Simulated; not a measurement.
NbIr (rock salt, Fm-3m) at seven volumes, the unnamed program at the PBEsol level (PAW), scaled uniformly. One row is withheld.

```tsv
V (Å³/atom)	P (GPa)
16.119	25.47
16.650	15.58
17.182	7.15
17.713	-0.01
18.245	-6.11
18.776	?
19.307	-15.69
```

### Question
Fit the shown pressures and predict the withheld one.

### Answer
P = (3/2)B₀(x^(7/2) − x^(5/2))[1 + (3/4)(B′ − 4)(x − 1)] with x = (V₀/V)^(2/3). Least squares on the six rows gives V₀ = 17.713 Å³/atom, B₀ = 220 GPa, B′ = 4.37. At V = 18.776, x = 0.9619 and P = -11.29 GPa. The run itself gave -11.29 GPa.

The start of the workflow was typed in or built on a structure type; neither database checked (COD, Materials Project) lists it. COD files the formula under space group No. 123, so this cell is another polymorph or a model. Its standing as an ambient phase is unchecked. Symmetry was held in the PBEsol relaxation. At this level the phase is mechanically unstable. No spin polarisation was allowed. Scalar-relativistic: spin–orbit coupling is off unless named, which matters more the heavier the elements.

Potentials: the earlier of the program's two PAW sets. The files were generated under PBE; for other functionals the program regenerates the frozen cores, and for LDA and PBEsol the local potential too.
